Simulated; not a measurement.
Level of theory: DFT PBE, scalar-relativistic, plane waves, PAW. Cutoff 420 eV, Γ-centred meshes of about 0.25 Å⁻¹ or finer for metals and 0.3 Å⁻¹ for insulators (2π included), Gaussian smearing. No spin polarisation.

A search for Cd3SeS2 relaxed 19 candidates briefly (structure types from databases with the species swapped, cells proposed by chemical analogy and random cells on Wyckoff sites, of up to 12 atoms) and refined the best few, then tested the leader with random kicks.

Energies over the elements count from the elements' standard structures at the same level, with no fitted energy shifts.

Question: What did the search find?

Answer: Space group Cmc2_1 (No. 36), orthorhombic, a = 12.775 Å, b = 7.373 Å, c = 6.934 Å. Around Cd on a site of symmetry 1 lie 3 S at 2.57 Å and 1 Se at 2.68 Å; Cd on a site of symmetry m is surrounded by 2 S at 2.57 Å and 2 Se at 2.68 Å; around Se lie 4 Cd at 2.68 Å; S has 4 Cd at 2.57 Å. It came from a cell proposed by chemical analogy (Cmc2_1). The next of the refined candidates, in Imm2 (No. 44), is level with it within the noise. Its energy over the elements is −0.648 eV/atom, and it has a gap of 0.91 eV on the mesh. Its phonons weren't computed. With its atoms moved at random it came back.

```
Cd Se S
1.0
     6.38753   -3.68655    0.00000
     6.38753    3.68655    0.00000
     0.00000    0.00000    6.93429
Cd Se S
6 2 4
Cartesian
  4.1925 -1.1920 4.3660
  8.5826 1.1920 0.8989
  6.3875 -2.3807 0.7896
  6.3875 2.3807 4.2567
  8.5826 -1.1920 4.3660
  4.1925 1.1920 0.8989
  6.3875 -2.4338 3.4689
  6.3875 2.4338 0.0017
  4.2364 -1.2157 0.0056
  8.5386 1.2157 3.4728
  8.5386 -1.2157 0.0056
  4.2364 1.2157 3.4728
```

It is the lowest that this search found, not a proven ground state; larger cells weren't tried, and a mixture of other phases may lie lower. Kohn–Sham gaps at this level usually fall short of measured ones. The reference forms of S and Se are held partly by dispersion forces, which this level lacks. The runs of the search kept here took about 150 CPU minutes on Arm Neoverse V2, a shared host. Some types were kept out of the candidates beforehand, so the set may lack a known form.
